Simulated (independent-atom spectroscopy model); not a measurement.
X-ray reflectivity of Al / La / Au / MgO

Calculated: specular X-ray reflectivity by Parratt recursion with Névot-Croce roughness and Henke factors; no beam divergence or background; θ is the grazing angle of incidence, not 2θ. Photon energy 10000 eV; layers from the top.

```csv
layer,density (g/cm³),thickness (nm),roughness of its top (nm)
Al,2.45,40.5,0.47
La,5.5,3.34,0.2
Au,18.59,1.85,0.18
MgO,3.58,substrate,0.37
```

(θ (°), log₁₀ R): (0.070, 0.00), (0.090, -0.01), (0.110, -0.01), (0.130, -0.01), (0.150, -0.02), (0.170, -0.03), (0.190, -0.20), (0.210, -0.11), (0.230, -0.39), (0.250, -0.36), (0.270, -0.38), (0.290, -0.72), (0.310, -0.61), (0.330, -0.61), (0.350, -0.90), (0.370, -0.94), (0.390, -0.84), (0.410, -1.03), (0.430, -1.27), (0.450, -1.14), (0.470, -1.17), (0.490, -1.43), (0.510, -1.50), (0.530, -1.39), (0.550, -1.50), (0.570, -1.76), (0.590, -1.69), (0.610, -1.62), (0.630, -1.79), (0.650, -1.96), (0.670, -1.82), (0.690, -1.81), (0.710, -2.00), (0.730, -2.05), (0.750, -1.92), (0.770, -1.95), (0.790, -2.12), (0.810, -2.10), (0.830, -2.00), (0.850, -2.06), (0.870, -2.20), (0.890, -2.17), (0.910, -2.10), (0.930, -2.18), (0.950, -2.30), (0.970, -2.26), (0.990, -2.22), (1.010, -2.31), (1.030, -2.43), (1.050, -2.39)

The reflectivity stays below one half from 0.23° on. Away from its ends the grid shows 13 minima deeper than 0.02 in log₁₀ R, and log₁₀ R is -2.4 at 1.05°. Above the critical angle this step would barely resolve the fastest fringes.
